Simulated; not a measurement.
A starting guess for MoPd:

```
CELL_PARAMETERS angstrom
      1.55663    -4.73324     0.00000
      1.55663     4.73324     0.00000
      0.00000     0.00000     3.90681
ATOMIC_POSITIONS crystal
  Mo 0.63900 0.36100 0.25000
  Pd 0.91800 0.08200 0.25000
  Mo 0.36100 0.63900 0.75000
  Pd 0.08200 0.91800 0.75000
```

What pressure and largest force component does plane-wave PAW PBEsol find here?

26.6 GPa and 2.73 eV/Å.

Cell and atoms are relaxed under the start's symmetry. What changes?

The volume grows by 2.9 % and the energy changes by -651 meV/atom; space group Cmcm. Structure at the end of this first relaxation, on a coarse k-mesh:
```
CELL_PARAMETERS angstrom
      1.31567    -5.22934     0.00000
      1.31567     5.22934     0.00000
      0.00000     0.00000     4.30346
ATOMIC_POSITIONS crystal
  Mo 0.67320 0.32680 0.25000
  Pd 0.93077 0.06923 0.25000
  Mo 0.32680 0.67320 0.75000
  Pd 0.06923 0.93077 0.75000
```

The start of the workflow was typed in or built on a structure type; neither database checked (COD, Materials Project) lists it. Its standing as an ambient phase is unchecked. Symmetry was held in the PBEsol relaxation; whether a distortion lowers the energy is not shown. No spin polarisation was allowed.

Potentials: the later of the program's two PAW sets.
